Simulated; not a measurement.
A run. Input:

Input:
```yaml
crystal:
  lattice:
    - [7.8224255675, 0.0, 0.0]
    - [0.0, 5.0283826913, 0.0]
    - [0.0, 0.0, 9.3661364913]
  atoms:
    - { symbol: Sr, position: [0.9809284863, 0.75, 0.8221417543] }
    - { symbol: Sr, position: [0.0190715137, 0.25, 0.1778582457] }
    - { symbol: Sr, position: [0.5190715137, 0.25, 0.3221417543] }
    - { symbol: Sr, position: [0.4809284863, 0.75, 0.6778582457] }
    - { symbol: Sr, position: [0.6541916917, 0.25, 0.9220618565] }
    - { symbol: Sr, position: [0.3458083083, 0.75, 0.0779381435] }
    - { symbol: Sr, position: [0.8458083083, 0.75, 0.4220618565] }
    - { symbol: Sr, position: [0.1541916917, 0.25, 0.5779381435] }
    - { symbol: Si, position: [0.2515609169, 0.25, 0.8974821976] }
    - { symbol: Si, position: [0.7484390831, 0.75, 0.1025178024] }
    - { symbol: Si, position: [0.2484390831, 0.75, 0.3974821976] }
    - { symbol: Si, position: [0.7515609169, 0.25, 0.6025178024] }
kpoints:
  mp_grid: { grid: [4, 6, 3] }
  band_path:
    path:
      - [[0.0, 0.0, 0.0], [0.5, 0.0, 0.0], [0.5, 0.5, 0.0], [0.0, 0.5, 0.0], [0.0, 0.0, 0.0], [0.0, 0.0, 0.5], [0.5, 0.0, 0.5], [0.5, 0.5, 0.5], [0.0, 0.5, 0.5], [0.0, 0.0, 0.5]]  # Γ-X-S-Y-Γ-Z-U-R-T-Z
      - [[0.5, 0.0, 0.0], [0.5, 0.0, 0.5]]  # X-U
      - [[0.0, 0.5, 0.0], [0.0, 0.5, 0.5]]  # Y-T
      - [[0.5, 0.5, 0.0], [0.5, 0.5, 0.5]]  # S-R
      - [VBM, CBM]
    npoints: 9
basis: { xc_grid: 2 }
hamiltonian:
  xc: lda
  pseudopotentials: { kind: paw }
scf:
  n_extra_bands: 24
  convergence: { dr2_threshold: 0.0000000001 }
  occupations: { method: fixed }
checkpoint: { write: static.run }
output:
  forces: true
  stress: true
  eigenvalues: true
  cutoff_correction: 700 eV
  dos:
    e_range: [-15.0, 12.0]
    de: 0.05
    nscf_kmesh: { grid: [6, 9, 5] }
    projected: { site_lists: { cell: [Si, Sr] } }
```

Output (shortened):

```
Pseudopotential: Sr, paw, valence charge 10
Pseudopotential: Si, paw, valence charge 4
Functional definition: SPW92
Crystal: 12 atoms, lattice volume = 368.409 Å³
Basis set: ecut = 420 eV, 7201 PW (Γ), exchange–correlation on 108×72×128 points (8 copies of the dense FFT grid, shifted against one another)
Bands: 72, of which v1, the nominal top of the filled ones, is band 48 counted from 1 (47 counted from 0)
Symmetry: 8 space group operations
Space group: Pnma (ITA 62), of the structure as read, at distance tolerance 7.2e-5 Å
k-points: 24 of 72
SCF iter   1: F=—  HF=-29994.299469 eV  |F-HF|=—  |Δ(HF+E_count)|=         —  Δρ=4.49e-3  dr2=7.18e-2  ethr=1.77e-3  ⟨swp⟩=6.0  Hψ=6906  notcnv=0  defer=483
preconditioner: auto → Resta (q_TF=auto, 2.180 Å⁻¹)
SCF iter   2: F=—  HF=-29994.289754 eV  |F-HF|=—  |Δ(HF+E_count)|=   9.71e-3  Δρ=2.38e-3  dr2=1.76e-2  ethr=7.48e-5  ⟨swp⟩=2.5  Hψ=2090  notcnv=0  defer=522
SCF iter   3: F=—  HF=-29994.287238 eV  |F-HF|=—  |Δ(HF+E_count)|=   2.52e-3  Δρ=3.66e-4  dr2=5.64e-4  ethr=1.83e-5  ⟨swp⟩=2.2  Hψ=1683  notcnv=0  defer=522
SCF iter   4: F=—  HF=-29994.287312 eV  |F-HF|=—  |Δ(HF+E_count)|=   7.38e-5  Δρ=6.38e-5  dr2=1.30e-5  ethr=5.87e-7  ⟨swp⟩=3.0  Hψ=2670  notcnv=0  defer=522
SCF iter   5: F=—  HF=-29994.287307 eV  |F-HF|=—  |Δ(HF+E_count)|=   4.71e-6  Δρ=1.58e-5  dr2=8.41e-7  ethr=1.36e-8  ⟨swp⟩=2.0  Hψ=2451  notcnv=0  defer=468
SCF iter   6: F=—  HF=-29994.287731 eV  |F-HF|=—  |Δ(HF+E_count)|=   4.24e-4  Δρ=3.37e-6  dr2=4.93e-8  ethr=8.76e-10  ⟨swp⟩=2.5  Hψ=2555  notcnv=0  defer=438
SCF iter   7: F=—  HF=-29994.287731 eV  |F-HF|=—  |Δ(HF+E_count)|=   7.16e-9  Δρ=7.81e-7  dr2=2.66e-9  ethr=5.13e-11  ⟨swp⟩=3.0  Hψ=2639  notcnv=0  defer=438
SCF iter   8: F=-29994.287731 eV  HF=-29994.287731 eV  |F-HF|=1.09e-11  |Δ(HF+E_count)|=  1.24e-10  Δρ=1.24e-7  dr2=6.02e-11  ethr=1.00e-12  ⟨swp⟩=17.7  Hψ=14858  notcnv=0
SCF 1 converged in 8 iterations: F = -29994.287731 eV  dr2 = 6.02e-11
NSCF: frozen V_eff on 64 k-points
NSCF: frozen V_eff on 64 k-points
NSCF: frozen V_eff on 13 k-points
NSCF: frozen V_eff on 7 k-points
NSCF: frozen V_eff on 7 k-points
NSCF: frozen V_eff on 7 k-points
NSCF: frozen V_eff on 7 k-points
NSCF: frozen V_eff on 7 k-points
NSCF: frozen V_eff on 7 k-points
NSCF: frozen V_eff on 122 k-points
NSCF: frozen V_eff on 60 k-points
SCF converged after 8 iterations
Free energy (F): -29994.287731 eV
Harris-Foulkes:  -29994.287731 eV  (|F-HF|=1.09e-11)
Internal energy: -29994.287731 eV  (E = F + TS)
E sigma→0 (E₀):  -29994.287731 eV
Estimated correction to a cutoff of 700 eV: -0.003638 eV
Fermi energy:    7.222518 eV
--- Per-component energies (eV) ---
  E_band       = -776.902217
  E_kinetic    = 2121.867322
  E_local      = -5405.819409  (includes V_loc(G=0)·N_el)
  E_nonlocal   = 1758.226995
  E_hartree    = 1292.833741
  E_xc         = -1589.144675
  E_vxc        = -1479.442271  (∫ρ·V_xc dr)
  E_paw        = -22720.501463  (= ΣΔE_a)
  E_vpaw       = -357.402258  (= ΣTr[D̂ρ^β])
  E_aug_tail   = 0.000012  (compensation charges beyond the density's cutoff)
  E_ewald      = -5454.440660
  E_core_change = 2.690406  (= ΣΔE_core)
  E_smearing   =  0.000000  (= −TS)
  E_closure    = 0.000000  (closes the sum)
  Σ components = -29994.287731   (vs F -29994.287731, Δ=0.00e0)
  [band-id]    e_kinetic+e_local+e_nonlocal+2·e_hartree+e_vxc+e_vpaw+e_augmentation_tail = -776.902127   (vs E_band -776.902217, Δ=9.02e-5)
--- Forces (eV/Å), atoms counted from 1 ---
  atom   1  Sr     0.00014372     0.00000000     0.00057891
  atom   2  Sr    -0.00014372     0.00000000    -0.00057891
  atom   3  Sr    -0.00014372     0.00000000     0.00057891
  atom   4  Sr     0.00014372     0.00000000    -0.00057891
  atom   5  Sr     0.00058061     0.00000000    -0.00075176
  atom   6  Sr    -0.00058061     0.00000000     0.00075176
  atom   7  Sr    -0.00058061     0.00000000    -0.00075176
  atom   8  Sr     0.00058061     0.00000000     0.00075176
  atom   9  Si    -0.00085336     0.00000000    -0.00051413
  atom  10  Si     0.00085336     0.00000000     0.00051413
  atom  11  Si     0.00085336     0.00000000    -0.00051413
  atom  12  Si    -0.00085336     0.00000000     0.00051413
  max |Σ_I F_I| component: 4.34e-18 eV/Å
--- Stress (GPa, compression-positive) ---
        0.003834       0.000000       0.000000
        0.000000      -0.000036       0.000000
        0.000000       0.000000      -0.002610
  P = ⅓ Tr σ = 0.0004 GPa (0.004 kbar)
--- Band table (eV; the first three rows and the last of 24) ---
  k-point 0: bands = ["-28.2027", "-28.1922", "-28.1900", "-28.1833", "-27.7884", "-27.7841", "-27.7633", "-27.7624", "-10.4183", "-10.3960", "-10.3915", "-10.3675", "-10.3480", "-10.3412", "-10.3182", "-10.2795", "-10.2489", "-10.2202", "-10.2069", …
  k-point 1: bands = ["-28.2007", "-28.1961", "-28.1871", "-28.1844", "-27.7874", "-27.7852", "-27.7631", "-27.7626", "-10.4209", "-10.4065", "-10.3943", "-10.3899", "-10.3500", "-10.3086", "-10.2929", "-10.2850", "-10.2342", "-10.2225", "-10.2154", …
  k-point 2: bands = ["-28.2012", "-28.1922", "-28.1895", "-28.1836", "-27.7866", "-27.7832", "-27.7648", "-27.7644", "-10.4149", "-10.4119", "-10.3973", "-10.3753", "-10.3603", "-10.3487", "-10.3126", "-10.2862", "-10.2422", "-10.2401", "-10.2309", …
  k-point 23: bands = ["-28.1902", "-28.1902", "-28.1902", "-28.1902", "-27.7753", "-27.7753", "-27.7753", "-27.7753", "-10.4201", "-10.4201", "-10.4201", "-10.4201", "-10.3424", "-10.3424", "-10.3424", "-10.3424", "-10.2446", "-10.2446", "-10.2446", …
```

Cost: around 9 core-minutes (rough) on shared cores.

The workflow started from a Materials Project entry (that database holds measured and hypothetical structures alike); the Crystallography Open Database files this formula in space group No. 62, but the cells were not matched. Its standing as an ambient phase is unchecked. Symmetry was held in the LDA relaxation; whether a distortion lowers the energy is not shown. Scalar-relativistic: spin–orbit coupling is off unless named, which matters more the heavier the elements.

Potentials: the later of the program's two PAW sets.

The program is a plane-wave DFT code.
